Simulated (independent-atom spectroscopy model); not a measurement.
Ion backscattering of Mn₄FeC₂

Material: Mn₄FeC₂, density 7.709 g/cm³ (from a DFT-relaxed cell). Simulated ion backscattering from a thin film (Rutherford cross sections with L'Ecuyer screening, mean atomic weights, no energy loss or resonances); ideal resolution, and atoms about as light as the ion give no peak.

Conditions: 2 MeV ⁴He ions, scattering angle 160°.

```
energy (keV)  assignment  relative intensity  kinematic factor  cross section (b/sr)
         521           C                 2.3            0.2604                0.0397
        1507          Mn               100.0            0.7534                 0.849
        1514          Fe                27.0            0.7569                 0.919
```
